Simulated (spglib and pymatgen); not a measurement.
BaZrS3: a form to analyse

An unreduced description of a crystal follows.

```yaml
crystal:
  lattice:
    - [-0.87500, -9.75559, -2.21384]
    - [-1.60012, 1.65873, -6.67698]
    - [6.04616, -9.98692, -3.92994]
  atoms:
    - { symbol: Ba, position: [0.27535, 0.43794, 0.16208] }
    - { symbol: Ba, position: [0.77535, 0.92044, 0.66208] }
    - { symbol: Ba, position: [0.36141, 0.93794, 0.57602] }
    - { symbol: Ba, position: [0.86141, 0.42044, 0.07602] }
    - { symbol: S, position: [0.31254, 0.49009, 0.62489] }
    - { symbol: S, position: [0.82330, 0.21581, 0.33231] }
    - { symbol: S, position: [0.38694, 0.21581, 0.33231] }
    - { symbol: S, position: [0.88694, 0.14257, 0.83231] }
    - { symbol: S, position: [0.81254, 0.86829, 0.12489] }
    - { symbol: S, position: [0.24982, 0.71581, 0.40579] }
    - { symbol: S, position: [0.82422, 0.36829, 0.61321] }
    - { symbol: S, position: [0.81346, 0.71581, 0.40579] }
    - { symbol: S, position: [0.32330, 0.14257, 0.83231] }
    - { symbol: S, position: [0.32422, 0.99009, 0.11321] }
    - { symbol: S, position: [0.74982, 0.64257, 0.90579] }
    - { symbol: S, position: [0.31346, 0.64257, 0.90579] }
    - { symbol: Zr, position: [0.56838, 0.92919, 0.11905] }
    - { symbol: Zr, position: [0.06838, 0.92919, 0.11905] }
    - { symbol: Zr, position: [0.56838, 0.42919, 0.61905] }
    - { symbol: Zr, position: [0.06838, 0.42919, 0.61905] }
```

**Question.** Determine the space group and list the independent atoms.

**Answer.** Orthorhombic, point group mmm, Pearson symbol oP20; the primitive cell holds 20 atoms. Sites, in one of the equivalent choices of origin:

Space group Pnma (No. 62); a = 7.1345 Å, b = 10.0418 Å, c = 7.0636 Å, α = β = γ = 90.00°

```
atom  site  symmetry       x       y       z
----  ----  --------  ------  ------  ------
Ba      4c       .m.  0.0430  0.2500  0.0088
Zr      4b        -1  0.0000  0.0000  0.5000
S       4c       .m.  0.0058  0.7500  0.4391
S       8d         1  0.2867  0.0318  0.2866
```

The structure is the DFT-relaxed one (GGA, GGA+U or r2SCAN) of Materials Project entry mp-540771. Analysis: spglib and pymatgen, 0.01 Å.
